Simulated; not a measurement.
TiRh3 in space group I4/mmm (No. 139; Rh on 2b, Rh on 4d, Ti on 2a), the unnamed program at the PBEsol level (PAW), all energies at zero smearing, with the estimated change up to a 700 eV cutoff added, with one set of potentials and settings (totals compare only within such a set). Cell of 4 atoms (3 Rh, 1 Ti): -21492.404 eV.

| element | reference phase | E (eV/atom) |
|---|---|---|
| Rh | Fm-3m, 1 atoms in the cell | -6338.7923 |
| Ti | P6/mmm, 3 atoms in the cell | -2473.9163 |

Formation energy per atom, worked out: (-21492.404 − 3×(-6338.7923) − 1×(-2473.9163))/4 = -0.528 eV/atom (-51 kJ per mol of atoms), at 0 K, without zero-point energy or fitted corrections.

A made-up cell: these elements were put on the sites of a structure type; neither database checked (COD, Materials Project) lists it. COD files the formula under space group No. 221, so this cell is another polymorph or a model. Its standing as an ambient phase is unchecked. The cell was relaxed with PBEsol under the symmetry of its start; of distortions, only those at the zone centre were tested. The run is not spin-polarised. The references are the lowest solids computed at this level, not always the standard phases.

Potentials: the earlier of the program's two PAW sets. The files were generated under PBE; for other functionals the program regenerates the frozen cores, and for LDA and PBEsol the local potential too.
